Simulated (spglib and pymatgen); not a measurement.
Space group I4/mmm (No. 139); a = b = 4.700 Å, c = 16.300 Å, α = β = γ = 90.00°

| atom | site | symmetry | x | y | z |
|---|---|---|---|---|---|
| Ca | 4e | 4mm | 0.0000 | 0.0000 | 0.3351 |
| Ca | 4c | mmm. | 0.0000 | 0.5000 | 0.0000 |
| Sb | 4e | 4mm | 0.0000 | 0.0000 | 0.1390 |
| O | 2b | 4/mmm | 0.0000 | 0.0000 | 0.5000 |

Question: List the strongest reflections for Cu Kα radiation (λ = 1.54184 Å).

Answer: Simulated powder pattern, Cu Kα, λ = 1.54184 Å (kinematic, ideal powder, no thermal factors, no anomalous dispersion; the 30 strongest lines at most, above 1 %, up to 2θ = 90°):

```
2θ (°)  I/Imax (%)       hkl
------  ----------  --------
19.66           31     (101)
21.81           20     (004)
25.05           41     (103)
26.83           58     (110)
29.02           32     (112)
32.97           24     (006)
33.45           18     (105)
34.83          100     (114)
38.30           60     (200)
43.00          9.0     (116)
43.37           14     (107)
43.41          8.9     (211)
44.47          6.6     (008)
44.51           13     (204)
46.31           16     (213)
51.41           25     (206)
51.75          9.7     (215)
55.28           19     (220)
59.22           12     (217)
60.10           10     (208)
62.49           10     (310)
63.58           13  (1 1 10)
63.64          6.1     (312)
65.89           11     (226)
66.12           10  (1 0 11)
67.02           28     (314)
73.55          5.5     (228)
79.07           12  (2 1 11)
82.01          5.8     (400)
89.17           10  (3 1 10)
```

Structure: Materials Project mp-13660, relaxed with DFT. Analysis: spglib and pymatgen, 0.01 Å.
